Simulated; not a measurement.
Total density of states per atom from DFT-PBE with PAW potentials, in 0.25 eV bins, energy from the Fermi level:

(E (eV), states/eV/atom): (-7.85, 0.18); (-7.60, 0.21); (-7.35, 0.24); (-7.10, 0.32); (-6.85, 0.48); (-6.60, 0.39); (-6.35, 0.45); (-6.10, 0.57); (-5.85, 0.28); (-5.60, 0.24); (-5.35, 0.52); (-5.10, 1.07); (-4.85, 1.51); (-4.60, 1.57); (-4.35, 1.51); (-4.10, 1.66); (-3.85, 1.47); (-3.60, 1.28); (-3.35, 1.01); (-3.10, 1.35); (-2.85, 2.04); (-2.60, 1.56); (-2.35, 1.48); (-2.10, 0.82); (-1.85, 0.53); (-1.60, 0.40); (-1.35, 0.35); (-1.10, 0.35); (-0.85, 0.34); (-0.60, 0.35); (-0.35, 0.35); (-0.10, 0.36); (0.15, 0.43); (0.40, 0.33); (0.65, 0.26); (0.90, 0.35); (1.15, 0.31); (1.40, 0.27); (1.65, 0.26); (1.90, 0.26); (2.15, 0.38); (2.40, 0.40); (2.65, 0.43); (2.90, 0.34); (3.15, 0.30); (3.40, 0.28); (3.65, 0.33); (3.90, 0.33); (4.15, 0.38); (4.40, 0.50); (4.65, 0.46)

Which of these materials gives this?
(A) AlPd, Cmcm (Al on 4c, Pd on 4c)
(B) SiMo2N, P6_3/mmc (Si on 2d, Mo on 4f, N on 2a)
(C) AlN, rock salt
(D) Al2O3, corundum

A, AlPd, Cmcm (Al on 4c, Pd on 4c). Within 0.5 eV of the Fermi level: Al 3p 55 %, Pd 4d 27 %, Al 3s 10 %, outside the projected shells 7 %. Projections are on Löwdin-orthogonalised atomic valence shells; empty p or d shells of many metals are not among them.

The start of the workflow was typed in or built on a structure type; neither database checked (COD, Materials Project) lists it. Its standing as an ambient phase is unchecked. The cell was relaxed with PBE under the symmetry of its start; whether a distortion lowers the energy is not shown. No spin polarisation was allowed. Spin–orbit coupling is left out wherever it is not named.

Potentials: the earlier of the program's two PAW sets.
